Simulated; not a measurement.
ZrO$_{2}$ (P4_2/nmc), relaxed with HSE06 (plane waves, PAW): a = b = 3.5883 Å, c = 5.2008 Å, α = β = γ = 90.00°.

* **gap (eV)**: 5.74
* **B₀ by P(V) fit (GPa)**: 178

Question: The same phase is relaxed and computed with r²SCAN in the same code. What are the cell and these values now?

Answer: a = 3.6011 Å, b = 3.6011 Å, c = 5.2300 Å, α = 90.00°, β = 90.00°, γ = 90.00°.

gap (eV): 4.60
B₀ by P(V) fit (GPa): 179

Not the usual ambient phase: ZrO2, P4_2/nmc (Zr on 2a, O on 4d). All cells were relaxed under the symmetry of their starts (and spin orders); stability against distortions was not tested throughout. Rows with no word on spin ran without spin polarisation. Scalar-relativistic: spin–orbit coupling is off unless named, which matters more the heavier the elements.

Potentials: the earlier of the program's two PAW sets. The files were generated under PBE; for other functionals the program regenerates the frozen cores, and for LDA and PBEsol the local potential too.

The program is a plane-wave DFT code.
